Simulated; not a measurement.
GeO2 (rutile, P4_2/mnm) under volume change, PBEsol (plane waves, PAW), shape and atoms relaxed at each volume.

```tsv
V (Å³/atom)	E − E(relaxed) (meV/atom)	P (GPa)	gap on the k-mesh (eV)
8.579	65.3	27.26	2.81
8.861	27.1	16.40	2.35
9.144	6.3	7.40	1.93
9.427	0.0	0.00	1.56
9.710	5.5	-5.96	1.25
9.993	20.3	-10.66	1.00
10.276	42.4	-14.16	0.81
```

Question: What does a third-order Birch–Murnaghan fit give for V₀, B₀ and B′?

Answer: V₀ = 9.43 Å³/atom, B₀ = 217 GPa, B′ = 6.1.

Question: How does the gap respond to pressure near equilibrium?

Answer: dE_g/d ln V ≈ -11 eV, so dE_g/dP = −(dE_g/d ln V)/B₀ ≈ 51 meV/GPa (for the gap sampled on this mesh).

Symmetry was held in the PBEsol relaxation; phonons on a q-mesh show no instability. Spin–orbit coupling is left out wherever it is not named.

Potentials: the earlier of the program's two PAW sets. The files were generated under PBE; for other functionals the program regenerates the frozen cores, and for LDA and PBEsol the local potential too.
